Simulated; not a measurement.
## Stress against strain in Li

```
CELL_PARAMETERS angstrom
0.00000 2.20200 2.20200
2.20200 0.00000 2.20200
2.20200 2.20200 0.00000
ATOMIC_POSITIONS crystal
Li 0.00000 0.00000 0.00000
```

Conventional cell: a = 4.404 Å, b = 4.404 Å, c = 4.404 Å, α = 90.00°, β = 90.00°, γ = 90.00°. Around Li (atom 1) lie 12 Li at 3.11 Å.

The cell is COD entry 9008473, as deposited and not checked against the literature; nothing was relaxed.

Level of theory: DFT, PBEsol, all-electron LAPW, scalar-relativistic.

Numerical set-up: a Γ-centred 13×13×13 k mesh, Fermi–Dirac smearing of 0.08 eV, basis error target 0.25 meV/atom, no spin polarisation.

The strain is applied along the Cartesian axes of the cell as listed (the other components stay zero). Fractional coordinates are held (clamped ions).

σ is the change of stress from the unstrained cell, whose pressure is -0.67 GPa (positive in compression); in σ tension is positive, so slopes are stress–strain coefficients at that pressure. In a metal the k mesh adds noise.

Only quantities that a quadratic follows smoothly over the whole series are listed; rougher ones are left out.

```tsv
εzz	σzz (GPa)	σxx (GPa)
-0.0300	-0.39	-0.35
-0.0200	-0.25	-0.23
-0.0100	-0.12	-0.11
0.0000	0.00	0.00
0.0200	0.22	0.21
0.0300	0.33	0.31
```

Fit the series and read off the stiffness at zero strain.

Least-squares fits y = p0 + p1 x + p2 x² to the rows give σzz (GPa): p1 = 11.9, p2 = -34; σxx (GPa): p1 = 11, p2 = -23. So C11 = 12 GPa and C12 = 11 GPa, which gives B = (C11 + 2 C12)/3 = 11 GPa.

One run, at εzz = 0.0100, is withheld. Predict its row.

The fits give 0.12, 0.11; the run gave 0.11, 0.11.

Timing: 7 timed runs behind this took 2 to 2.5 s of wall time each (median 2.3 s), on one thread of Arm Neoverse V1 or Arm Neoverse V2. Launch command: `dft run input.yaml --threads 1 --pin off --max-ram 3072MiB --backend cpu --events-out ev --progress --plain --runs-dir out`. The hosts were shared, and the program was a development build.
